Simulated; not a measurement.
A generated cell, not matched to a known phase here, of YSc3: Pmma (No. 51), oP8; a = 5.3328 Å, b = 3.4176 Å, c = 11.8178 Å, α = 90.00°, β = 90.00°, γ = 90.00°; Sc 2e (0.250, 0.000, 0.162); Sc 2f (0.250, 0.500, 0.415); Y 2e (0.250, 0.000, 0.668); Sc 2f (0.750, 0.500, 0.078). All values below come from r2SCAN (plane waves to 500 eV, PAW, scalar-relativistic). Element references, the lowest calculated here: Sc (P6₃/mmc), Y (P6₃/mmc).

### Question
Estimate the formation energy of this Pmma form of YSc3 from the elements that r2SCAN returns for this input.

### Answer
0.03 eV/atom.

### Question
How does this cell stand against the other phases calculated?

### Answer
It lies 0.03 eV/atom above their hull: YSc3 → 3 Sc + Y (Sc P6₃/mmc, Y P6₃/mmc) releases that much. A lower structure of this composition may exist.

This is the hull of the energies calculated here, no anion corrections; phases that were not calculated are missing from it. Values are rounded to 0.01 eV/atom. Not shown to be the ambient phase of their composition (a lower form may be missing, and a cell relaxed within its start's symmetry can be a saddle point): YSc3 (Pmma). The compounds carry no spin polarisation.
